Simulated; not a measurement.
SiNF:
```cif
data_FNSi
_chemical_formula_sum 'Si1 N1 F1'
_space_group_name_H-M_alt 'P 1'
_space_group_IT_number 1
_cell_length_a 2.88723
_cell_length_b 2.88723
_cell_length_c 4.57100
_cell_angle_alpha 90.000
_cell_angle_beta 90.000
_cell_angle_gamma 120.000
loop_
_space_group_symop_operation_xyz
  'x, y, z'
loop_
_atom_site_label
_atom_site_type_symbol
_atom_site_fract_x
_atom_site_fract_y
_atom_site_fract_z
_atom_site_occupancy
Si1 Si 0.00000 0.00000 0.36527 1
N1 N 0.66667 0.33333 0.27133 1
F1 F 0.00000 0.00000 0.71506 1
```

Relaxed with LDA.

Question: Decompose the optical modes at the zone centre into irreducible representations, and say which are infrared and Raman allowed.

Answer: Point group 3m: Γ_opt = 2A1 + 2E. Infrared: A1, E. Raman: A1, E.

Question: Assign frequencies (DFPT, the unnamed program at the LDA level (PAW); without the LO–TO term).

Answer: E 230, A1 597, A1 862, E 895 cm⁻¹.

Space group P3m1. The start of the workflow was typed in or built on a structure type; neither database checked (COD, Materials Project) lists it. Whether it is the stable phase at ambient conditions was not checked. Symmetry was held in the LDA relaxation; whether a distortion lowers the energy is not shown. The volume moved by -28 % from the start of the relaxation. A crystal of weakly bound layers computed without a dispersion correction: the cell and the soft elastic constants depend strongly on that.

Potentials: the earlier of the program's two PAW sets. The files were generated under PBE; for other functionals the program regenerates the frozen cores, and for LDA and PBEsol the local potential too.
